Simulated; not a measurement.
Given:

TiN:
```xyz
2
Lattice="0.0000 2.1019 2.1019 2.1019 0.0000 2.1019 2.1019 2.1019 0.0000" Properties=species:S:1:pos:R:3 pbc="T T T"
Ti     2.1019     2.1019     2.1019
N      0.0000     0.0000     0.0000
```

This is the PBEsol-relaxed structure.

All from DFT-PBEsol with PAW potentials, unless another level is named. Predict the electronic character.

metallic (no gap).

And the density of states at the Fermi level?

0.40 states/eV per atom (mean over ±0.08 eV).

Predict the formation energy from the elements (no fitted shifts).

-1.92 eV/atom.

Space group Fm-3m (rock salt). The PBEsol relaxation kept the symmetry of its start; of distortions, only those at the zone centre were tested. No spin polarisation was allowed. The volume moved by -21 % from the start of the relaxation. With an odd number of electrons in the cell and no spin polarisation, the count alone makes it a metal. The references are the lowest solids computed at this level, not always the standard phases (solids in place of the gases).

Potentials: the later of the program's two PAW sets.
